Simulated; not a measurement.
One crystal and one scan (frozen-phonon scan) at two levels, PBE (plane waves to 420 eV, PAW, scalar-relativistic) and PBEsol (plane waves to 420 eV, PAW, scalar-relativistic), each from its own relaxed cell and on its own mesh. The cell shown is that of PBE.

hypothetical BiWN$_{3}$ (space group R3c)

```
BiWN3
1.0
    2.84166     1.64063     4.78600
   -2.84166     1.64063     4.78600
    0.00000    -3.28127     4.78600
W Bi N
2 2 6
Direct
  0.73861   0.73861   0.73861
  0.23861   0.23861   0.23861
  0.50726   0.50726   0.50726
  0.00726   0.00726   0.00726
  0.40209   0.52745   0.95758
  0.95758   0.40209   0.52745
  0.52745   0.95758   0.40209
  0.02745   0.90209   0.45758
  0.45758   0.02745   0.90209
  0.90209   0.45758   0.02745
```

The atoms are displaced by Q × the pattern below (from a DFPT mode at Γ, largest move 1; Q in Å), at fixed cell. It is one choice among 2 degenerate patterns. The pattern shown is that of PBE. The PBEsol scan follows the pattern of its own mode, which differs somewhat, so the ratio of the two curves also reflects that difference.

```tsv
atom	x	y	z
W1	-0.103	0.519	0.000
W2	0.103	0.519	0.000
Bi3	0.082	-0.641	0.000
Bi4	-0.082	-0.641	0.000
N5	-0.196	0.948	-0.137
N6	-0.096	0.945	-0.314
N7	-0.149	0.860	0.451
N8	0.196	0.948	-0.137
N9	0.149	0.860	0.451
N10	0.096	0.945	-0.314
```

BiWN3 is run without spin polarisation. BiWN3 was placed on the given prototype; in this space group it isn't among the measured cells at hand, so it is a hypothetical phase, unless it forms under other conditions. BiWN3 was relaxed with its symmetry unable to fall. Spin-orbit coupling is left out, though Bi and W are heavy. Both scans cover Q from -0.100 to 0.100 Å.

ΔE (meV/cell), each from the undisplaced structure of its own level:

```
Q (Å)    PBE    PBEsol
------  ----  --------
-0.100  56.6      67.3
-0.083  37.5      44.9
-0.067  23.0      27.7
-0.050  12.5      15.1
-0.033   5.4       6.6
-0.017   1.3       1.6
0.000    0.0       0.0
0.017    1.3       1.6
0.033    5.3  withheld
0.050   12.0      14.6
0.067   21.9      26.5
0.083   35.2      42.5
0.100   52.6      63.3
```

Problem. Estimate the PBEsol value at 0.033 from the PBE value there and the ratio of the two levels in the rows at 0.050 and 0.067 (the row at 0.017 is too small for a ratio at the digits given).

Solution. At 0.050 and 0.067 the ratio PBEsol/PBE averages 1.213, which gives 1.213 × 5.3 = 6.4 meV/cell. The calculation gives 6.4 meV/cell, +20.8 % against PBE.

(A displaced cell: forces are minus the slopes of the energy, force constants its curvatures, and phonons follow from these.)
